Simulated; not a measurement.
Relaxed ZrSi2 (C49 type, space group Cmcm):

```xyz
6
Lattice="1.8443 -7.4292 0.0000 1.8443 7.4292 0.0000 0.0000 0.0000 3.6668" Properties=species:S:1:pos:R:3 pbc="T T T"
Si     1.8443    -6.6606     2.7501
Si     1.8443     6.6606     0.9167
Si     1.8443     3.7175     2.7501
Si     1.8443    -3.7175     0.9167
Zr     1.8443    -1.5726     2.7501
Zr     1.8443     1.5726     0.9167
```

In each cell atom 4 (Si, nearest neighbour Si at 2.601 Å; its periodic images, 3.7 Å or more away, move with it) moves by s·(1.000, 0.000, 0.000) (along Cartesian x), the rest being held.

Method: r2SCAN (plane waves to 500 eV, PAW, scalar-relativistic). k mesh 11×11×10 (Γ-centred), Fermi-Dirac smearing 0.05 eV. Energies are smeared free energies. With partly filled bands, energies and forces of such displacements shift with the k mesh and the smearing. Relaxed ZrSi2 has the space group of a phase filed in the COD or a table of measured cells, and wasn't matched to it further. ZrSi2 is run without spin polarisation. ZrSi2 was relaxed with its symmetry unable to fall. The zero of ΔE is the undisplaced structure. The last digit holds for this mesh only.

```json
[
 {"s (Å)": "-0.520", "ΔE (meV/cell)": "782.3"},
 {"s (Å)": "-0.416", "ΔE (meV/cell)": "474.6"},
 {"s (Å)": "-0.312", "ΔE (meV/cell)": "254.2"},
 {"s (Å)": "-0.208", "ΔE (meV/cell)": "108.8"},
 {"s (Å)": "-0.104", "ΔE (meV/cell)": "26.6"},
 {"s (Å)": "0.000", "ΔE (meV/cell)": "0.0"},
 {"s (Å)": "0.104", "ΔE (meV/cell)": "26.6"},
 {"s (Å)": "0.208", "ΔE (meV/cell)": "108.8"},
 {"s (Å)": "0.312", "ΔE (meV/cell)": "254.2"},
 {"s (Å)": "0.416", "ΔE (meV/cell)": "474.6"},
 {"s (Å)": "0.520", "ΔE (meV/cell)": "782.3"}
]
```

### Question
What force constant k = d²E/ds² at s = 0 does the table give?

### Answer
4.9 eV/Å². It is the second difference of the nearest points, corrected with the next pair.

### Question
With k = 4.88 eV/Å² from the forces, is the well harmonic out to s = 0.520 Å?

### Answer
½ks² = 660 meV/cell against the computed 782 meV/cell, so the well is stiffer than harmonic there.

(For displaced atoms, the force is minus the slope of the energy, and its curvature is a force constant, which sets phonon frequencies.)
